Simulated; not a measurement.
AgI (CsCl type, Pm-3m) at seven volumes, LDA (plane waves, PAW), scaled uniformly. One row is withheld.

```
V (Å³/atom)  P (GPa)
-----------  -------
22.754          5.84
23.504          3.40
24.254             ?
25.004         -0.01
25.754         -1.37
26.504         -2.57
27.254         -3.56
```

### Question
Fit the shown pressures and predict the withheld one.

### Answer
P = (3/2)B₀(x^(7/2) − x^(5/2))[1 + (3/4)(B′ − 4)(x − 1)] with x = (V₀/V)^(2/3). Least squares on the six rows gives V₀ = 24.981 Å³/atom, B₀ = 49.8 GPa, B′ = 4.70. At V = 24.254, x = 1.0199 and P = 1.58 GPa. The run itself gave 1.55 GPa.

The first step of the workflow began from a Materials Project structure, measured or hypothetical; the Crystallography Open Database copy checked does not list it. It is not the phase usual at ambient conditions (space group No. 186, 216). The cell was relaxed with LDA under the symmetry of its start. At this level the phase is mechanically unstable. No spin polarisation was allowed. Spin–orbit coupling is left out wherever it is not named.

Potentials: the later of the program's two PAW sets.
